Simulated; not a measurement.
According to the unnamed program at the LDA level (PAW), MoIr in the orthorhombic phase (Pmma; Mo on 2e, Ir on 2f) relaxes to a = 4.389 Å, b = 2.731 Å, c = 4.770 Å. Mo has 12 nearest neighbours from 2.69 Å (anticuboctahedral); Ir has 12 nearest neighbours from 2.69 Å (anticuboctahedral). Its formation energy from the elements is -0.35 eV/atom, with no fitted shifts.

Electronic character: metallic (no gap).

The elastic constants imply a Debye temperature near 472 K. The highest mode at Γ lies at 230 cm^-1.

The workflow started from a Materials Project entry (that database holds measured and hypothetical structures alike); the Crystallography Open Database files this formula in space group No. 51, but the cells were not matched. Its standing as an ambient phase is unchecked. The cell was relaxed with LDA under the symmetry of its start; of distortions, only those at the zone centre were tested. The run is not spin-polarised. As this level gives no gap, shear constants depend on the k-mesh and smearing (Fermi–Dirac, 0.1 eV here). As this level gives no gap, phonon frequencies hold no LO–TO term and depend on the k-mesh and smearing (Fermi–Dirac, 0.1 eV here). Axis ratios of metals converge slowly with the k-mesh, so a and c are less sure than the volume. The references are the lowest solids computed at this level, not always the standard phases. Spin–orbit coupling is left out wherever it is not named.

Potentials: the later of the program's two PAW sets.
